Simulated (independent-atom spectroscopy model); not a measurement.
Model calculation of the refractive index n = 1 − δ + i β from Henke atomic scattering factors, independent atoms; the tables cover 30 eV to 30 keV.

The intended calculation: Tl₂CuAsO₄, density 6.796 g/cm³, photon energy 676.8 eV.

Question: The run returned δ = 1.473e-04 and β = 8.654e-05. What was wrong with the input?

Answer: The density was typed ten times too small, and δ and β scale with it. The sound input gives δ = 1.473e-03 and β = 8.654e-04. The typed input was:

```yaml
formula: Tl2CuAsO4
density: 0.6796   # g/cm3
photon_energy: 676.8   # eV
```
